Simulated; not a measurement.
An input:

Input:
```yaml
crystal:
  lattice:
    - [4.9038740533, 0.0, 0.0]
    - [0.0, 4.9038740533, 0.0]
    - [0.0, 0.0, 4.9038740533]
  atoms:
    - { symbol: Ge, position: [0.1661460556, 0.3338539444, 0.6661460556] }
    - { symbol: Ge, position: [0.3338539444, 0.6661460556, 0.1661460556] }
    - { symbol: Ge, position: [0.6661460556, 0.1661460556, 0.3338539444] }
    - { symbol: Ge, position: [0.8338539444, 0.8338539444, 0.8338539444] }
    - { symbol: Rh, position: [0.8823008565, 0.6176991435, 0.3823008565] }
    - { symbol: Rh, position: [0.6176991435, 0.3823008565, 0.8823008565] }
    - { symbol: Rh, position: [0.3823008565, 0.8823008565, 0.6176991435] }
    - { symbol: Rh, position: [0.1176991435, 0.1176991435, 0.1176991435] }
kpoints:
  mp_grid: { grid: [9, 9, 9] }
hamiltonian:
  xc: r2scan
  pseudopotentials: { kind: paw }
scf:
  occupations: { method: gaussian, width: 0.05 }
relax:
  f_tol: 0.01
  max_steps: 60
  cell: { stress_tol: 0.015 }
output: { eigenvalues: true }
```

Problem. How many symmetry operations and irreducible k-points will the run report?

Solution. 12 operations, 45 of 729 k-points.

Problem. With a cutoff of 500 eV, how many plane waves at Γ?

Solution. 2945.

It took about 2.0 core-minutes (a rough figure) on shared server cores.

Space group P2_13. The workflow started from a Materials Project entry (that database holds measured and hypothetical structures alike); the Crystallography Open Database copy checked does not list it. COD files the formula under space group No. 62, so this cell is another polymorph or a model. Whether it is the stable phase at ambient conditions was not checked. The r²SCAN relaxation kept the symmetry of its start; whether a distortion lowers the energy is not shown. The run is not spin-polarised.

Potentials: the later of the program's two PAW sets.

The program is a plane-wave DFT code.
